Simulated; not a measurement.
A run. Input:

Input:
```yaml
crystal:
  lattice:
    - [2.5405789497, 0.0, 0.0]
    - [-1.2702894748, 2.2002059108, 0.0]
    - [0.0, 0.0, 4.2026559951]
  atoms:
    - { symbol: B, position: [0.6666666667, 0.3333333333, 0.9997366529] }
    - { symbol: B, position: [0.3333333333, 0.6666666667, 0.4997366529] }
    - { symbol: N, position: [0.6666666667, 0.3333333333, 0.6252633471] }
    - { symbol: N, position: [0.3333333333, 0.6666666667, 0.1252633471] }
kpoints:
  mp_grid: { grid: [12, 12, 7] }
basis: { xc_grid: 2 }
hamiltonian:
  xc: pbesol
  pseudopotentials: { paw: { folder: ./paw }, kind: paw }
scf:
  occupations: { method: gaussian, width: 0.01 }
relax:
  f_tol: 0.002
  max_steps: 60
  cell: { stress_tol: 0.03 }
output: { eigenvalues: true }
```

Output (shortened):

```
Pseudopotential: B, paw, valence charge 3
Pseudopotential: N, paw, valence charge 5
Functional definition: PBEsol
Crystal: 4 atoms, lattice volume = 23.492 Å³
Basis set: ecut = 420 eV, 465 PW (Γ), exchange–correlation on 36×36×60 points (8 copies of the dense FFT grid, shifted against one another)
Bands: 12, of which v1, the nominal top of the filled ones, is band 8 counted from 1 (7 counted from 0)
Symmetry: 12 space group operations
Space group: P63mc (ITA 186), of the structure as read, at distance tolerance 2.9e-5 Å
k-points: 76 of 1008 (time reversal used)
SCF iter   1: F=—  HF=-1068.900596 eV  |F-HF|=—  |Δ(HF+E_count)|=         —  Δρ=1.41e-1  dr2=3.75e0  ethr=3.10e-3  ⟨swp⟩=4.8  Hψ=4798  notcnv=0
preconditioner: auto → none
SCF iter   2: F=—  HF=-1067.733981 eV  |F-HF|=—  |Δ(HF+E_count)|=    1.17e0  Δρ=6.19e-2  dr2=4.82e-1  ethr=3.10e-3  ⟨swp⟩=2.3  Hψ=2451  notcnv=0
SCF iter   3: F=—  HF=-1067.623439 eV  |F-HF|=—  |Δ(HF+E_count)|=   1.11e-1  Δρ=2.16e-2  dr2=6.42e-2  ethr=3.01e-3  ⟨swp⟩=2.4  Hψ=1696  notcnv=0
SCF iter   4: F=—  HF=-1067.612521 eV  |F-HF|=—  |Δ(HF+E_count)|=   1.09e-2  Δρ=2.57e-3  dr2=5.88e-4  ethr=4.01e-4  ⟨swp⟩=3.0  Hψ=1820  notcnv=0
SCF iter   5: F=—  HF=-1067.612605 eV  |F-HF|=—  |Δ(HF+E_count)|=   8.44e-5  Δρ=3.26e-4  dr2=1.51e-5  ethr=3.67e-6  ⟨swp⟩=2.7  Hψ=1745  notcnv=0
SCF iter   6: F=—  HF=-1067.612587 eV  |F-HF|=—  |Δ(HF+E_count)|=   1.85e-5  Δρ=1.68e-5  dr2=1.71e-8  ethr=6.25e-10  ⟨swp⟩=3.9  Hψ=4114  notcnv=0
SCF iter   7: F=-1067.612587 eV  HF=-1067.612587 eV  |F-HF|=4.31e-10  |Δ(HF+E_count)|=   6.42e-9  Δρ=1.80e-6  dr2=6.35e-10  ethr=1.07e-10  ⟨swp⟩=1.1  Hψ=2752  notcnv=0
SCF 1 converged in 7 iterations: F = -1067.612587 eV  dr2 = 6.35e-10
relax step   1: F+E_penalty+E_count = -1067.61258670 eV  Δ(F+E_penalty+E_count) = +0.000e0 eV  max|allowed force component| = 1.483e-5 eV/Å  Δτ_max = 0.0000 Å  P = -0.007 GPa  Ω = 23.492 Å³  (7 SCF iters, dr2 threshold 1.00e-7 eV, accepted)
Crystal: 4 atoms, lattice volume = 23.492 Å³
iter 1 solved again at ethr=2.93e-8 eV; its pass at ethr=3.10e-3 eV (dr2=4.69e-6 eV) is discarded
SCF iter   1: F=—  HF=-1067.612600 eV  |F-HF|=—  |Δ(HF+E_count)|=         —  Δρ=2.31e-6  dr2=9.16e-10  ethr=2.93e-8  ⟨swp⟩=3.0  Hψ=7873  notcnv=0
preconditioner: auto → none
SCF iter   2: F=—  HF=-1067.612587 eV  |F-HF|=—  |Δ(HF+E_count)|=   1.37e-5  Δρ=1.10e-6  dr2=2.10e-10  ethr=5.73e-12  ⟨swp⟩=2.7  Hψ=1630  notcnv=0
SCF iter   3: F=—  HF=-1067.612587 eV  |F-HF|=—  |Δ(HF+E_count)|=  5.57e-11  Δρ=3.86e-7  dr2=2.37e-11  ethr=1.31e-12  ⟨swp⟩=2.8  Hψ=1598  notcnv=0
SCF iter   4: F=-1067.612587 eV  HF=-1067.612587 eV  |F-HF|=9.09e-13  |Δ(HF+E_count)|=  6.82e-13  Δρ=1.39e-7  dr2=2.05e-12  ethr=1.00e-12  ⟨swp⟩=5.0  Hψ=3552  notcnv=0
SCF 2 converged in 4 iterations: F = -1067.612587 eV  dr2 = 2.05e-12
relax step   2: F+E_penalty+E_count = -1067.61258670 eV  Δ(F+E_penalty+E_count) = -2.581e-10 eV  max|allowed force component| = 1.261e-5 eV/Å  Δτ_max = 0.0000 Å  P = -0.007 GPa  Ω = 23.492 Å³  stress off target by 7.14e-3 GPa  SCF on the basis re-selected at …
basis re-selected at this cell: Δ(F+E_penalty+E_count) = -2.581e-10 eV, ΔP = +0.000 GPa vs the last step
the relaxation is at rest under the 12 symmetry operations that the run kept from its start: a minimum is not shown …
SCF converged after 4 iterations
Stability not checked: this state was not tested for a lower state beside it, because too few of the mixer's solves of this state at the end of the SCF gave a …
Free energy (F): -1067.612587 eV
Harris-Foulkes:  -1067.612587 eV  (|F-HF|=9.09e-13)
Internal energy: -1067.612587 eV  (E = F + TS)
E sigma→0 (E₀):  -1067.612587 eV
Fermi energy:    13.855492 eV
--- Per-component energies (eV) ---
  E_band       = 52.661882
  E_kinetic    = 366.825348
  E_local      = -316.706524  (includes V_loc(G=0)·N_el)
  E_nonlocal   = 84.797870
  E_hartree    = 97.294312
  E_xc         = -185.139374
  E_vxc        = -229.835638  (∫ρ·V_xc dr)
  E_paw        = -397.572234  (= ΣΔE_a)
  E_vpaw       = -47.009590  (= ΣTr[D̂ρ^β])
  E_aug_tail   = 0.001797  (compensation charges beyond the density's cutoff)
  E_ewald      = -717.199401
  E_core_change = 0.085619  (= ΣΔE_core)
  E_smearing   =  0.000000  (= −TS)
  E_closure    = 0.000000  (closes the sum)
  Σ components = -1067.612587   (vs F -1067.612587, Δ=0.00e0)
  [band-id]    e_kinetic+e_local+e_nonlocal+2·e_hartree+e_vxc+e_vpaw+e_augmentation_tail = 52.661887   (vs E_band 52.661882, Δ=4.72e-6)
--- Forces (eV/Å), atoms counted from 1 ---
  atom   1  B      0.00000000     0.00000000    -0.00001279
  atom   2  B      0.00000000     0.00000000    -0.00001279
  atom   3  N      0.00000000     0.00000000     0.00001243
  atom   4  N      0.00000000     0.00000000     0.00001243
  max |Σ_I F_I| component: 7.13e-7 eV/Å
--- Stress (GPa, compression-positive) ---
       -0.006463       0.000000       0.000000
        0.000000      -0.006463       0.000000
        0.000000       0.000000      -0.007140
  P = ⅓ Tr σ = -0.0067 GPa (-0.067 kbar)
--- Band table (eV; the first three rows and the last of 76) ---
  k-point 0: bands = ["-9.1225", "-4.8897", "0.3112", "9.2280", "9.2280", "11.0949", "11.3762", "11.3762", "19.7126", "19.7126", "19.9474", "20.9119"]
  k-point 1: bands = ["-8.9989", "-5.3382", "0.9777", "9.3154", "9.3154", "10.4156", "11.2433", "11.2433", "19.8603", "19.8603", "20.2309", "20.9057"]
  k-point 2: bands = ["-8.6313", "-6.2666", "2.5489", "8.7535", "9.5684", "9.5684", "10.8909", "10.8909", "20.2787", "20.2787", "20.6439", "20.8903"]
  k-point 75: bands = ["-3.5732", "-3.5732", "2.5173", "2.5173", "3.1186", "3.9197", "8.2072", "8.2072", "20.3495", "20.8059", "20.8059", "22.4214"]
--- Relaxed structure (1 steps of the walk, 1 accepted, 1 SCFs on fresh bases) ---
  F+E_penalty+E_count = -1067.61258670 eV   max|allowed force component| = 1.261e-5 eV/Å   (the final SCF, on the basis selected at the relaxed cell)
  cell:  # Å, volume = 23.4920 Å³
    - [2.5405789497229856, -2.8867537652069533e-11, 0.0]
    - [-1.2702894748364928, 2.2002059107945273, 0.0]
    - [0.0, 0.0, 4.2026559951]
  atoms:
    - { symbol: B, position: [0.6666666666666667, 0.3333333333333333, 0.9997366529] }
    - { symbol: B, position: [0.33333333333333337, 0.6666666666666666, 0.4997366529000001] }
    - { symbol: N, position: [0.6666666666666667, 0.3333333333333333, 0.6252633471] }
    - { symbol: N, position: [0.33333333333333337, 0.6666666666666666, 0.1252633471] }
```

Cost: very roughly 6 core-seconds on shared cores.

Space group P6_3mc (wurtzite). The PBEsol relaxation kept the symmetry of its start.

Potentials: the earlier of the program's two PAW sets. The files were generated under PBE; for other functionals the program regenerates the frozen cores, and for LDA and PBEsol the local potential too.

The program is a plane-wave DFT code.
